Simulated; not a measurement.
LuTiF3 and its competing phases

All numbers below come from DFT PBE, scalar-relativistic, plane waves, PAW. Settings: cutoff 420 eV, Γ-centred meshes spaced at most about 0.3 Å⁻¹, and about 0.25 Å⁻¹ or finer for metals (2π included), Gaussian smearing. Spin is collinear in cells that carry moments; the others ran without spin or lost their moments.

Formation energies are uncorrected and refer to the elements' standard structures at the same level (F₂ as a molecule).

These are static total energies at zero pressure. In such compounds of Ti a zero gap at this level may well be an artefact, since no Hubbard U is applied. Another magnetic order may lie lower.


The candidate was reached from: KCaF3 type (Pm-3m).

```yaml
crystal:
  lattice:
    - [4.28106, 0.00000, 0.00000]
    - [0.00000, 4.28106, 0.00000]
    - [0.00000, 0.00000, 4.28106]
  atoms:
    - { symbol: Lu, position: [0.50000, 0.50000, 0.50000] }
    - { symbol: Ti, position: [0.00000, 0.00000, 0.00000] }
    - { symbol: F, position: [0.00000, 0.50000, 0.00000] }
    - { symbol: F, position: [0.00000, 0.00000, 0.50000] }
    - { symbol: F, position: [0.50000, 0.00000, 0.00000] }
```

**Question.** Into what would it decompose?

**Answer.** Its formation energy is -1.972 eV/atom. The lowest competing mixture at this composition is this:

| phase | space group | source | share of atoms | ΔE_f (eV/atom) |
| --- | --- | --- | --- | --- |
| Ti | - | element | 0.2000 | -0.0055 |
| LuF3 | P-3m1 (No. 164) | Materials Project | 0.8000 | -3.975 |

The lowest database cell of Ti (-0.0055) lies slightly below the reference, hence the non-zero entry.

The mixture lies at -3.181 eV/atom, and the candidate lies at least 1.21 eV/atom above it. The candidate matches no cell in the subsets of the Crystallography Open Database and the Materials Project at hand. A phase this far over the hull is unlikely to be made. It has the cubic perovskite type. It carries parallel moments up to 1.3 μB.
